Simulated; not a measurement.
A starting guess for Zn4Te3S:

```xyz
8
Lattice="4.1933 0.0000 0.0000 0.0000 4.1933 0.0000 0.0000 0.0000 11.8605" Properties=species:S:1:pos:R:3 pbc="T T T"
Zn     0.0000     0.0000     0.0000
S      2.0967     0.0000     1.2350
Zn     2.0967     2.0967     2.6350
Te     0.0000     2.0967     4.2001
Zn     0.0000     0.0000     5.7652
Te     2.0967     0.0000     7.3303
Zn     2.0967     2.0967     8.8954
Te     0.0000     2.0967    10.4605
```

**Question.** What pressure and largest force component does PBEsol (plane waves, PAW) find here?

**Answer.** -0.7 GPa and 0.86 eV/Å.

**Question.** Cell and atoms are relaxed under the start's symmetry. What changes?

**Answer.** The volume shrinks by 2.0 % and the energy changes by -19 meV/atom; space group P-4m2 (from Pmm2). Structure at the end of this first relaxation, on a coarse k-mesh:
```xyz
8
Lattice="4.1794 0.0000 0.0000 0.0000 4.1798 0.0000 0.0000 0.0000 11.6969" Properties=species:S:1:pos:R:3 pbc="T T T"
Zn     0.0000     0.0000     0.1537
S      2.0897     0.0000     1.3383
Zn     2.0897     2.0899     2.5276
Te     0.0000     2.0899     4.0807
Zn     0.0000     0.0000     5.6318
Te     2.0897     0.0000     7.1881
Zn     2.0897     2.0899     8.7469
Te     0.0000     2.0899    10.2954
```

The start of the workflow was typed in or built on a structure type; neither database checked (COD, Materials Project) lists it. Its standing as an ambient phase is unchecked. The cell was relaxed with PBEsol under the symmetry of its start; its stability against distortions is not shown here. Scalar-relativistic: spin–orbit coupling is off unless named, which matters more the heavier the elements.

Potentials: the earlier of the program's two PAW sets. The files were generated under PBE; for other functionals the program regenerates the frozen cores, and for LDA and PBEsol the local potential too.
